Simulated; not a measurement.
Task: SiS₂ in space group Ibam (No. 72; Si on 4a, S on 8j) is relaxed with plane-wave PAW PBE. What lattice parameters of the conventional cell result?

Result: a = 6.392 Å, b = 11.113 Å, c = 5.593 Å.

Task: Give the free coordinates with the occupied sites.

Result: In one choice of origin and axes:

| atom | site | symmetry | x | y | z |
|---|---|---|---|---|---|
| Si | 4a | 222 | 0.0000 | 0.0000 | 0.2500 |
| S | 8j | ..m | 0.1808 | 0.1037 | 0.0000 |

Task: Is it a metal or does it have a gap at this level?

Result: A gap of 3.09 eV, indirect.

The cell was relaxed with PBE under the symmetry of its start. The volume lies over 15 % above that of the usual cell of this phase: another minimum, or an error of the functional. A crystal of weakly bound chains computed without a dispersion correction: the cell and the soft elastic constants depend strongly on that.

Potentials: the earlier of the program's two PAW sets.
